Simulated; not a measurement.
NiO:
```xyz
4
Lattice="1.4619 0.8440 4.7256 -1.4619 0.8440 4.7256 0.0000 -1.6880 4.7256" Properties=species:S:1:pos:R:3 pbc="T T T"
Ni     0.0000     0.0000     0.0000
O      0.0000     0.0000    10.6325
Ni     0.0000     0.0000     7.0884
O      0.0000     0.0000     3.5442
```
Starting moments (μB, in the order of the atoms Ni O Ni O): 1.2 0.0 -1.2 0.0.

Relaxed with PBEsol. Special points in fractions of this cell's reciprocal vectors: Γ (0.000, 0.000, 0.000); T (0.500, 0.500, 0.500); H2 (0.812, 0.188, 0.500); H0 (0.500, -0.188, 0.188); L (0.500, 0.000, 0.000); S0 (0.344, -0.344, 0.000); S2 (0.656, 0.000, 0.344); F (0.500, 0.000, 0.500).

Q: List the band energies nearest the valence-band maximum at these points for plane-wave PAW PBEsol.

A: In eV from the valence-band maximum; about four levels below and three above (degenerate sets whole), none deeper than 8.9 eV; … stands for higher levels left out; points with the same levels are listed once.

```csv
k,below,above
Γ ↑,-1.64 -1.64 -0.63 -0.63 -0.29,2.01 2.01 …
T ↑,-0.86 -0.86 -0.70 -0.10 -0.10,1.37 1.37 …
H2 ↑,-0.52 -0.43 -0.24 -0.14,1.39 1.48 …
L ↑,-0.44 -0.31 -0.27 -0.11,1.33 1.39 …
S0 ↑,-0.55 -0.46 -0.24 -0.15,1.42 1.47 …
F ↑,-0.80 -0.42 -0.25 -0.12,2.04 2.10 …
```

Space group R-3m (nearly rock salt). The cell lies within 0.08 Å of space group Fm-3m (rock salt), so the lower symmetry may be a remainder of the relaxation or due to the spin order. The PBEsol relaxation kept the symmetry of its start, as lowered by the spin order. Spin order of the final state: antiferromagnetic, chosen from 5 collinear starts compared on coarse meshes (ties went to the first, and starts can fall back to one state), not a proven ground state. Textbook magnetic order: antiferromagnetic. No Hubbard U is applied. Point labels and valley counts follow the cell and symmetry of the run, lower than the named group.

Potentials: the earlier of the program's two PAW sets. The files were generated under PBE; for other functionals the program regenerates the frozen cores, and for LDA and PBEsol the local potential too.
